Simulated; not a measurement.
AlN:
```
CELL_PARAMETERS angstrom
      0.00000     2.02226     2.02226
      2.02226     0.00000     2.02226
      2.02226     2.02226     0.00000
ATOMIC_POSITIONS crystal
  Al 0.50000 0.50000 0.50000
  N  0.00000 0.00000 0.00000
```

This is the PBEsol-relaxed structure.

Task: All from DFT-PBEsol with PAW potentials, unless another level is named. Give the highest zone-centre frequency (without LO–TO term).

Result: 463 cm^-1.

Task: Predict the vibrational entropy at 300 K.

Result: 10.5 J/(K·mol of atoms).

Task: Give the zero-point energy.

Result: 90.5 meV/atom.

Task: Next, the Poisson's ratio?

Result: 0.16.

Space group Fm-3m (rock salt). This is a known high-pressure phase of the composition, computed here at zero pressure and temperature. The cell was relaxed with PBEsol under the symmetry of its start; phonons on a q-mesh show no instability. The volume moved by -16 % from the start of the relaxation.

Potentials: the earlier of the program's two PAW sets. The files were generated under PBE; for other functionals the program regenerates the frozen cores, and for LDA and PBEsol the local potential too.
